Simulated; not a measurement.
Consider the following.

NaCl:
```yaml
crystal:
  lattice:
    - [6.68571, 0.00000, 0.00000]
    - [-3.34285, 5.78999, 0.00000]
    - [0.00000, 0.00000, 7.01707]
  atoms:
    - { symbol: Na, position: [0.00000, 0.66674, 0.50000] }
    - { symbol: Na, position: [0.66674, 0.00000, 0.50000] }
    - { symbol: Na, position: [0.33326, 0.33326, 0.50000] }
    - { symbol: Na, position: [0.00000, 0.33341, 0.00000] }
    - { symbol: Na, position: [0.33341, 0.00000, 0.00000] }
    - { symbol: Na, position: [0.66659, 0.66659, 0.00000] }
    - { symbol: Cl, position: [0.66667, 0.33333, 0.25003] }
    - { symbol: Cl, position: [0.66667, 0.33333, 0.74997] }
    - { symbol: Cl, position: [0.33333, 0.66667, 0.25003] }
    - { symbol: Cl, position: [0.33333, 0.66667, 0.74997] }
    - { symbol: Cl, position: [0.00000, 0.00000, 0.75006] }
    - { symbol: Cl, position: [0.00000, 0.00000, 0.24994] }
```

This is the r²SCAN-relaxed structure.

### Question
All from the unnamed program at the r²SCAN level (PAW), unless another level is named. Estimate the electron effective mass.

### Answer
0.41 mₑ (isotropic).

### Question
What about the formation energy from the elements (no fitted shifts)?

### Answer
-1.98 eV/atom.

### Question
Next, the weight of the conduction-edge state by species (Voronoi cells)?

### Answer
Na 62 %, Cl 38 %.

Space group P6_3/mmc (NiAs type). The workflow started from a Materials Project entry (that database holds measured and hypothetical structures alike); the Crystallography Open Database copy checked does not list it. It is not the phase usual at ambient conditions (space group No. 225). The r²SCAN relaxation kept the symmetry of its start; whether a distortion lowers the energy is not shown. The references are the lowest solids computed at this level, not always the standard phases (solids in place of the gases).

Potentials: the later of the program's two PAW sets.

Edges and masses are those of Kohn–Sham bands, whose gap is no quasiparticle gap.
